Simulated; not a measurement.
SiS2 (SiS2 type, space group Ibam), cell relaxed in PBE without a dispersion correction

```yaml
crystal:
  lattice:
    - [-3.19356, 5.56298, 2.79607]
    - [3.19356, -5.56298, 2.79607]
    - [3.19356, 5.56298, -2.79607]
  atoms:
    - { symbol: S, position: [0.89640, 0.81906, 0.71546] }
    - { symbol: S, position: [0.39640, 0.68094, 0.07735] }
    - { symbol: S, position: [0.60360, 0.31906, 0.92265] }
    - { symbol: S, position: [0.10360, 0.18094, 0.28454] }
    - { symbol: Si, position: [0.75000, 0.75000, 0.00000] }
    - { symbol: Si, position: [0.25000, 0.25000, 0.00000] }
```

Scan: atom 1 (S, nearest neighbour Si at 2.149 Å; its periodic images, 5.6 Å or more away, move with it) is displaced along Cartesian z, direction (0.000, 0.000, 1.000) in Cartesian axes, by s. The other atoms stay.

These are PBE (plane waves to 420 eV, PAW, scalar-relativistic) values and carry that method's errors. k mesh 6×6×6 (Γ-centred), Fermi-Dirac smearing 0.05 eV. Energies are smeared free energies. SiS2 was relaxed with its symmetry unable to fall. The PAW data are the program's earlier set. This is the known chain structure of SiS2, but with its chains too far apart, since PBE lacks the dispersion that holds them together: relaxation swelled the cell from 24.9 to 33.1 Å³/atom. ΔE is measured from the undisplaced structure.

| s (Å) | ΔE (meV/cell) |
|---|---|
| -0.210 | 244.2 |
| -0.168 | 156.3 |
| -0.126 | 88.0 |
| -0.084 | 39.1 |
| -0.042 | withheld |
| 0.000 | 0.0 |
| 0.042 | withheld |
| 0.084 | 39.1 |
| 0.126 | 88.0 |
| 0.168 | 156.3 |
| 0.210 | 244.2 |

Q: Fit an even polynomial form (powers 2, 4) to the given rows and predict ΔE at s = 0.042.

A: Least squares on the 9 given rows: ΔE = (5543)·s² + (-121.3)·s⁴, in meV/cell with s in Å; root-mean-square residual 0.03 meV/cell. At 0.042 the fit gives 9.8 meV/cell; the calculation gives 9.8 meV/cell, the same to the digits shown. The quadratic term alone would give 9.8 meV/cell.

(For displaced atoms, the force is minus the slope of the energy, and its curvature is a force constant, which sets phonon frequencies.)
